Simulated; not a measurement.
## AcSe3

The computed numbers are results of PBEsol, scalar-relativistic (no spin polarisation) in a plane-wave PAW code at 600 eV, 10×10×10 k-mesh, Gaussian smearing of 0.05 eV; PAW files: the program's generated set soft_2.

Space group I4/mmm (No. 139). a = 4.284 Å, b = 4.284 Å, c = 10.584 Å, α = 90.00°, β = 90.00°, γ = 90.00°
| atom | site | symmetry | x | y | z |
| --- | --- | --- | --- | --- | --- |
| Ac | 2a | 4/mmm | 0.0000 | 0.0000 | 0.0000 |
| Se | 4d | -4m2 | 0.0000 | 0.5000 | 0.2500 |
| Se | 2b | 4/mmm | 0.5000 | 0.5000 | 0.0000 |

The chain of runs began from a structure of the Materials Project database, expanded in volume; all values here are this work's own. Such entries can be computed or ordered models and not known phases.

At this volume the pressure is -0.02 GPa.

The run used a cell of 4 atoms; the mesh refers to it.

| Quantity | Value |
| --- | --- |
| Volume | 24.28 Å³/atom |
| Band gap | zero (metallic) |
| Density of states at the Fermi level | 0.51 states/(eV·atom) |
| f electrons (orthogonalised atomic orbitals) | Ac 0.67 |

With 69 valence electrons in the calculation's cell and no magnetic order, the bands, two electrons each, can't all be full or empty: band theory demands a metal. A formal count (Ac³⁺, Se²⁻) falls 3 electrons a formula unit short of closing the anions' shells, so the anion bands keep holes, which fits the metal found.

Scalar-relativistic only: spin–orbit splittings of the heavy atoms' levels are missing. Spin polarisation wasn't tried.

Timing: the PBEsol single point behind this (4 atoms in its input) took 61 s of wall time on 4 threads (processor not recorded). Command: `dft run input.yaml --threads 4 --pin off --max-ram 4096MiB --backend cpu --events-out ev --progress --plain --runs-dir out`. The program was a development build.
